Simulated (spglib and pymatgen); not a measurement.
```cif
data_Se8Si4
_chemical_formula_sum 'Si4 Se8'
_space_group_name_H-M_alt 'Ibam'
_space_group_IT_number 72
_space_group_name_Hall '-I 2 2c'
_cell_length_a 6.70324
_cell_length_b 9.48523
_cell_length_c 5.89396
_cell_angle_alpha 90.000
_cell_angle_beta 90.000
_cell_angle_gamma 90.000
loop_
_atom_site_label
_atom_site_type_symbol
_atom_site_symmetry_multiplicity
_atom_site_Wyckoff_symbol
_atom_site_fract_x
_atom_site_fract_y
_atom_site_fract_z
_atom_site_occupancy
Si1 Si 4 a 0.00000 0.00000 0.25000 1
Se1 Se 8 j 0.18927 0.12636 0.00000 1
```

Task: Describe the stacking of atomic layers parallel to (001) and the surface mesh of an ideal cut.

Result: Surface mesh 6.703 Å × 9.485 Å, angle 90.0°, area 63.58 Å². The stacking repeats (up to a lateral shift) every 2.947 Å. Layers (atoms within 0.1 Å grouped), per mesh:

```csv
layer,height (Å),atoms,gap to next (Å)
1,0.00,Se4,1.47
2,1.47,Si2,1.47
```

The structure is the DFT-relaxed one (GGA, GGA+U or r2SCAN) of Materials Project entry mp-1179443. Analysis: spglib and pymatgen, 0.01 Å.
